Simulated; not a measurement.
Task: Be5Au in space group F-43m (No. 216; Be on 16e, Be on 4c, Au on 4a) is relaxed with the unnamed program at the r²SCAN level (PAW). What lattice parameters of the conventional cell result?

Result: a = 6.097 Å.

The first step of the workflow began from a Materials Project structure, measured or hypothetical; the Crystallography Open Database files this formula in space group No. 216, but the cells were not matched. Its standing as an ambient phase is unchecked. Symmetry was held in the r²SCAN relaxation; whether a distortion lowers the energy is not shown. Scalar-relativistic: spin–orbit coupling is off unless named, which matters more the heavier the elements.

Potentials: the later of the program's two PAW sets.
